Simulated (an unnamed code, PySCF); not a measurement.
Task: Find candidates with dipole moment 3.5 to 4.6 D (ωB97X/def2-TZVPD, PySCF); atomisation energy De 310 to 430 kJ/mol (CCSD(T)/CBS(def2-TZVPPD,def2-QZVPPD), the unnamed code).

Result: This is not unique; one that fits is 

| substance | dipole moment | atomisation energy De | conditions |
|---|---|---|---|
| ClPb (SMILES [Cl][Pb], multiplicity 2) | 3.97 D | 364.9 kJ/mol | gas phase, geometry B3LYP-D3(BJ)/def2-TZVP; geometry B3LYP-D3(BJ)/def2-TZVP (unnamed code). Frozen core, no spin-orbit coupling |

Stability and synthesis are not judged here.
